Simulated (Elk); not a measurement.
## CrAuS₂ (R3m): Fourier components of the computed spin density

```
CELL_PARAMETERS angstrom
1.74115 1.00525 7.15433
-1.74115 1.00525 7.15433
0.00000 -2.01051 7.15433
ATOMIC_POSITIONS crystal
Cr 0.33327 0.33327 0.33327
S 0.94030 0.94030 0.94030
S 0.72530 0.72530 0.72530
Au 0.83270 0.83270 0.83270
```

Geometry: a structure as deposited in COD; nothing is relaxed.

Settings: PBE, 8×8×8 k mesh, Fermi–Dirac smearing of 0.1 eV. Elk is version 11.2.3 with local patches, all-electron APW+lo. Site moments are integrated in spheres about the atoms. Seed fields start moments on Cr1↑.

Site moments (μB): Cr1 2.52, S2 -0.03, S3 -0.03, Au4 0.01. Cell moment 2.99 μB.

F_M is the Fourier component of the spin density over the cell (no orbital part, no thermal factor), F_c that of the electron density; indices refer to the reciprocal vectors of the cell shown.

```tsv
h k l	equivalent reflections	sin θ/λ (1/Å)	size of F_M (μB/cell)	size of F_c (e/cell)
0 0 0	1	0.000	2.987	135.00
-1 -1 -1	2	0.070	2.725	40.88
-2 -2 -2	2	0.140	2.320	76.35
0 0 -1	6	0.167	2.082	69.58
-1 0 -1	6	0.172	2.005	93.59
1 1 2	6	0.190	1.877	65.38
-1 -2 -2	6	0.203	1.651	27.37
-3 -3 -3	2	0.210	1.760	70.28
-2 -3 -2	6	0.233	1.502	48.02
3 2 3	6	0.249	1.223	?
4 4 4	2	0.280	1.227	71.37
4 3 3	6	0.286	1.090	92.03
-1 0 1	6	0.287	1.075	93.75
1 2 0	12	0.296	1.008	?
3 4 4	6	0.305	0.929	51.59
-2 -1 -3	12	0.319	0.846	61.39
1 -1 1	6	0.332	0.787	56.46
0 0 2	6	0.335	0.821	74.24
0 2 2	6	0.344	0.707	54.64
-4 -5 -4	6	0.345	0.798	29.15
5 5 5	2	0.349	0.854	30.06
3 1 1	6	0.351	0.786	26.10
2 4 3	12	0.356	0.684	58.29
-5 -5 -4	6	0.366	0.687	51.62
1 3 3	6	0.370	0.576	41.54
2 2 4	6	0.380	0.672	?
```

Q: Give the missing entry: row "3 2 3", column "size of F_c (e/cell)".

A: 92.21.

Q: What belongs in the row "1 2 0", column "size of F_c (e/cell)"?

A: 36.74.

Q: Give the missing entry: row "2 2 4", column "size of F_c (e/cell)".

A: 76.69.

Q: One atom carries nearly all of the moment. What form factor |F_M|/|F_M(000)| does (1 1 2) give?

A: 0.63 at sin θ/λ = 0.190 1/Å.

Elk makes no search for lower states. Spin–orbit coupling is left out although heavy atoms are present. The magnetic state is the one that this cell and start allow. It needn't be the compound's measured order, which may need a larger cell or be absent.

Timing: the Elk run behind this (4 atoms in its input) took 17 min (wall time) on 2 threads of Arm Neoverse V1. Launch command: `OMP_NUM_THREADS=2 elk`. The host was shared with other jobs.
